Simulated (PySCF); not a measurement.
A molecule has these computed properties:

```
Item                                                                                                  Value
-----------------------------------------------------------------------------------------------  ----------
mean static polarisability (PBE/def2-TZVP, PySCF; gas phase, geometry TPSSh-D3(BJ)/def2-SVP)     58.6 bohr³
highest occupied level (M06-2X/def2-TZVP, PySCF; gas phase, geometry TPSSh-D3(BJ)/def2-SVP)       -10.86 eV
highest occupied level (PBE/def2-TZVP, PySCF; gas phase, geometry TPSSh-D3(BJ)/def2-SVP)           -8.20 eV
orbital gap (M06-2X/def2-TZVP, PySCF; gas phase, geometry TPSSh-D3(BJ)/def2-SVP)                    9.75 eV
mean static polarisability (M06-2X/def2-TZVP, PySCF; gas phase, geometry TPSSh-D3(BJ)/def2-SVP)  54.9 bohr³
dipole moment (PBE/def2-TZVP, PySCF; gas phase, geometry TPSSh-D3(BJ)/def2-SVP)                      1.40 D
dipole moment (M06-2X/def2-TZVP, PySCF; gas phase, geometry TPSSh-D3(BJ)/def2-SVP)                   1.56 D
orbital gap (PBE/def2-TZVP, PySCF; gas phase, geometry TPSSh-D3(BJ)/def2-SVP)                       4.87 eV
```

**Question.** To which candidate do these values belong?
(A) CH4Cl2Ge (SMILES [CH3][GeH]([Cl])[Cl])
(B) BrClF2Ge (SMILES [F][Ge]([F])([Cl])[Br])
(C) C5H9F (SMILES C[C@@H]1C(F)[C@H]1C)
(D) H5BrN2Sn (SMILES [NH2][SnH]([NH2])[Br])

**Answer.** B, BrClF2Ge (SMILES [F][Ge]([F])([Cl])[Br]). The others differ: H5BrN2Sn (SMILES [NH2][SnH]([NH2])[Br]) has highest occupied level -6.25 eV (PBE/def2-TZVP, PySCF; gas phase, geometry B3LYP-D3(BJ)/def2-SVP) and orbital gap 4.18 eV (PBE/def2-TZVP, PySCF; gas phase, geometry B3LYP-D3(BJ)/def2-SVP); CH4Cl2Ge (SMILES [CH3][GeH]([Cl])[Cl]) has dipole moment 2.67 D (PBE/def2-TZVP, PySCF; gas phase, geometry r2SCAN-D4/def2-SVP) and orbital gap 5.96 eV (PBE/def2-TZVP, PySCF; gas phase, geometry r2SCAN-D4/def2-SVP); C5H9F (SMILES C[C@@H]1C(F)[C@H]1C) has orbital gap 6.92 eV (PBE/def2-TZVP, PySCF; gas phase, geometry B3LYP-D3(BJ)/def2-SVP) and highest occupied level -6.33 eV (PBE/def2-TZVP, PySCF; gas phase, geometry B3LYP-D3(BJ)/def2-SVP).
